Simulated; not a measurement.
**NF2: forces and stress**

The cell: NF₂ in a generated model structure, strained or displaced out of its symmetry, 3 atoms, 9.01 Å³ an atom.

```
CELL_PARAMETERS angstrom
-2.38454 0.00910 2.40929
0.02709 2.23572 2.44548
-2.46414 2.27912 -0.07050
ATOMIC_POSITIONS crystal
N 0.22451 0.22114 0.26367
F 0.43947 0.48203 0.54358
F 0.94652 0.00264 0.99647
```

Method: PBE, scalar-relativistic, Gaussian nuclei, basis target 0.25 meV an atom; all-electron full-potential LAPW. Sampling: 2×2×2 (shift 0.5, 0.5, 0.5) k-points, Fermi–Dirac smearing of 0.15 eV. Collinear spin, started from 3, 0, 0 μB on the atoms as listed. Zone sampling is far from converged. Atoms are numbered as listed.

Question: Predict forces, stress and pressure. Where do the moments end?

Answer: 
```json
{"atom": "N1", "Fx (eV/Å)": "-0.507", "Fy (eV/Å)": "-0.607", "Fz (eV/Å)": "0.665"}
{"atom": "F2", "Fx (eV/Å)": "-0.193", "Fy (eV/Å)": "-0.221", "Fz (eV/Å)": "0.045"}
{"atom": "F3", "Fx (eV/Å)": "0.700", "Fy (eV/Å)": "0.828", "Fz (eV/Å)": "-0.710"}
```

Pressure 12.36 GPa; stress xx yy zz yz xz xy (GPa, compression positive): 11.00 20.88 5.19 10.75 2.65 -3.54.

Absolute spin moment 1.09 μB a cell, net 1.00; in the spheres N1 0.82.

Cost: the PBE single point behind this (3 atoms in its input) took 16 s of wall time on one thread (processor not recorded). Command: `dft run in.yaml --backend cpu --pin off --plain --threads 1 --events-out e.ndjson --runs-dir o`. The host was shared with other jobs. The program was a development build.
